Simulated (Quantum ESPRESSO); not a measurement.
```xyz
6
Lattice="3.5582 0.0000 0.0000 0.0000 4.1040 0.0000 0.0000 0.0000 8.9052" Properties=species:S:1:pos:R:3 pbc="T T T"
Hf     1.7791     0.0000     0.8557
Hf     0.0000     2.0520     8.0495
Br     1.7791     2.0520     5.9763
Br     0.0000     0.0000     2.9288
N      1.7791     2.0520     0.3032
N      0.0000     0.0000     8.6019
```
The cell comes from the Materials Project (a computed structure). It is HfBrN in Pmmn; whether this form has been observed was not checked. Stability against distortions was not tested. Forces on the atoms reach 0.12 eV/Å at this level. The layers lie 3.0 Å apart; this gap hangs on dispersion, and neither it nor the stacking was checked against the measured crystal. The run has no spin polarisation.

A lattice sum over point charges, one formal value an element (Hf +4, Br -1, N -3), with no Sternheimer factor, costs far less than a self-consistent run. Taken along the main axis of each site's self-consistent tensor, it gives:

| site | V along that axis, point charges (a.u.) |
|---|---|
| Hf (atoms 1, 2) | 0.039 |
| Br (atoms 3, 4) | -0.038 |
| N (atoms 5, 6) | -0.068 |

**Question.** How do the values of a PBE PAW density (pw.x of a modified build of Quantum ESPRESSO, JTH datasets) with the all-electron reconstruction of Petrilli and co-workers compare?

**Answer.** 
```tsv
site	Vzz, PAW (a.u.)	PAW over point charges
Hf	2.293	59
Br	-1.186	32
N	0.069	-1.0
```
Along that axis the sign differs on N.  Cores are frozen. Against all-electron runs on small test molecules, this scheme's |Vzz| missed by −5 % on Br, under 1 % on N. Hf had no test against all-electron runs. Spin–orbit coupling is left out, a limit on Hf.
